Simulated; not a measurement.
Is this Hf2C stable against decomposition?

All numbers below come from an electronic-structure code, DFT PBE, scalar-relativistic, plane waves, PAW. Settings: cutoff 420 eV, Γ-centred meshes spaced at most about 0.3 Å⁻¹, and about 0.25 Å⁻¹ or finer for metals (2π included), Gaussian smearing. No spin polarisation.

Energies over the elements count from the elements' standard structures at the same level, with no fitted energy shifts.

These are static total energies at zero pressure. Spin–orbit coupling, which can matter for Hf, is left out. The reference form of C is held partly by dispersion forces, which this level lacks.

The competitors are the elements and 1 reference phase of this chemical system (from databases or known types: HfC), relaxed at the same level; other known phases may be missing.

The candidate was reached from: ordered vacancies on the anion sites of nickel arsenide.

```cif
data_structure
_symmetry_space_group_name_H-M 'P-6m2'
_symmetry_Int_Tables_number 187
_cell_length_a 3.2050
_cell_length_b 3.2050
_cell_length_c 5.6927
_cell_angle_alpha 90.000
_cell_angle_beta 90.000
_cell_angle_gamma 120.000
_cell_volume 50.64
loop_
_atom_site_label
_atom_site_type_symbol
_atom_site_symmetry_multiplicity
_atom_site_Wyckoff_symbol
_atom_site_fract_x
_atom_site_fract_y
_atom_site_fract_z
_atom_site_occupancy
Hf1 Hf 2 i 0.66667 0.33333 0.75610 1
C1 C 1 a 0.00000 0.00000 0.00000 1
```

Question: Where does it stand against these competitors?

Answer: Not stable. Its formation energy is -0.051 eV/atom. The lowest competing mixture at this composition is this:

| phase | space group | source | share of atoms | ΔE_f (eV/atom) |
| --- | --- | --- | --- | --- |
| Hf | - | element | 0.3333 | -0.0011 |
| HfC | Fm-3m (No. 225) | Materials Project | 0.6667 | -0.918 |

The lowest database cell of Hf (-0.0011) lies slightly below the reference, hence the non-zero entry.

The mixture lies at -0.612 eV/atom, and the candidate lies 0.56 eV/atom above it. The candidate matches no cell in the subsets of the Crystallography Open Database and the Materials Project at hand. A phase this far over the hull is unlikely to be made.
